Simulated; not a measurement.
Ag$_{2}$S (space group Cmcm)

```yaml
crystal:
  lattice:
    - [2.32723, -3.46453, 0.00000]
    - [2.32723, 3.46453, 0.00000]
    - [0.00000, 0.00000, 7.20774]
  atoms:
    - { symbol: Ag, position: [0.50000, 0.50000, 0.50000] }
    - { symbol: Ag, position: [0.10734, 0.89266, 0.25000] }
    - { symbol: Ag, position: [0.89266, 0.10734, 0.75000] }
    - { symbol: Ag, position: [0.50000, 0.50000, 0.00000] }
    - { symbol: S, position: [0.27285, 0.72715, 0.75000] }
    - { symbol: S, position: [0.72715, 0.27285, 0.25000] }
```

This relaxed cell (volume V₀) is scaled evenly in all directions, its shape held. The atoms relax within the cell's symmetry.

Level of theory: PBEsol (plane waves to 420 eV, PAW, scalar-relativistic). k mesh 9×9×5 (Γ-centred), Fermi-Dirac smearing 0.05 eV. E stands for the smeared free energy. Compression counts positive. Ag2S was relaxed with its symmetry unable to fall. The relaxation of Ag2S began in Cm and ended in this group. This structure of Ag2S comes from the Materials Project and wasn't matched to a measured cell, so whether it has been observed is unchecked; the measured ambient cells at hand have space group No. 14. ΔE is measured from the relaxed starting cell.

### Question
What ΔE (meV/atom) and P (GPa) does the calculation give at V/V₀ = 0.840, 0.880, 0.920, 1.040, 1.120?

### Answer
```csv
V/V₀,ΔE (meV/atom),P (GPa)
0.840,117.1,15.0
0.880,58.6,9.4
0.920,23.3,5.3
1.040,4.3,-1.7
1.120,32.8,-4.0
```

(Under strain, the slope of the energy per volume gives the stress and its curvature an elastic modulus.)
